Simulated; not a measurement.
# Formation energy of PaS (antiNiAs structure)

Level of theory: DFT, LDA, scalar-relativistic, collinear spin; plane waves to 420 eV with PAW datasets, 10×10×6 k-mesh, Gaussian smearing of 0.05 eV. The datasets are the program's generated set soft_2.

This is a trial structure: such lanthanide and actinide compounds mostly take the rock-salt structure.

Symmetry: P6_3/mmc, No. 194, hexagonal system. The conventional cell has a = 3.594 Å, b = 3.594 Å, c = 7.082 Å, α = 90.00°, β = 90.00°, γ = 120.00°. Pa (site symmetry -6m2) is surrounded by 6 S at 2.73 Å. S (site symmetry -3m) is surrounded by 6 Pa at 2.73 Å. (Neighbours are counted to 15 % beyond the shortest distance.)

The elements were computed in their standard states with the same datasets, cutoff and functional (metals past bismuth relaxed, though not below 94.5 % of their measured volumes, the rest of the way estimated from pressure and bulk modulus). Absolute energies hang on the potentials; compare differences alone.

Energy of the relaxed cell (4 atoms, smearing extrapolated to zero): -28303.261 eV. Elements, in eV/atom: Pa -13278.857, S -869.492.

What is the formation energy?

[-28303.261 − (2 × -13278.857 + 2 × -869.492)] / 4 = -1.64 eV/atom, or -158 kJ per mole of atoms.

The value is for 0 K, without zero-point energy. Uncorrected semilocal values for oxides, chalcogenides and halides often miss by tenths of an eV an atom. A negative value shows stability against the elements alone, not against other compounds or structures.

For elements this heavy, spin–orbit coupling would shift levels and gaps; it isn't included here. The run wasn't fully tested for a lower electronic state. The starting moments died out; a magnetic state reached from other starts isn't excluded.

Cost: 5 of the runs behind this (inputs of 4 atoms) took 36 to 43 s of wall time each (median 38 s), on 4 threads (processor not recorded). Launch command: `dft run input.yaml --threads 4 --pin off --max-ram 4096MiB --backend cpu --events-out ev --progress --plain --runs-dir out`. The program was a development build.
